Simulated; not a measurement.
Monolayer Cu (flat triangular-type, P6/mmm in the vacuum cell, 1 atoms) under equal strain ε along x and y, atoms relaxed, PBE (plane waves, PAW). Strained cells keep size and symmetry, so buckling is not allowed; words on stability below refer to the unstrained layer.

```
ε (%)  tension xx (N/m)
-----  ----------------
-4                -5.43
-2                -2.36
0                  0.00
2                  1.80
4                     ?
```

Fit the shown tensions and predict the withheld one.

A parabola gives σ = 0.02 + 104.4ε + (-794)ε² N/m, whose slope estimates C11 + C12. At ε = 0.04 that is 2.93 N/m. The run itself gave 3.16 N/m.

The layer was typed in or built on a layer type; whether it exists free-standing was not checked. It is flat by the symmetry kept. The cell was relaxed with PBE under the symmetry of its start; whether a distortion lowers the energy is not shown. The run is not spin-polarised.

Potentials: the later of the program's two PAW sets.
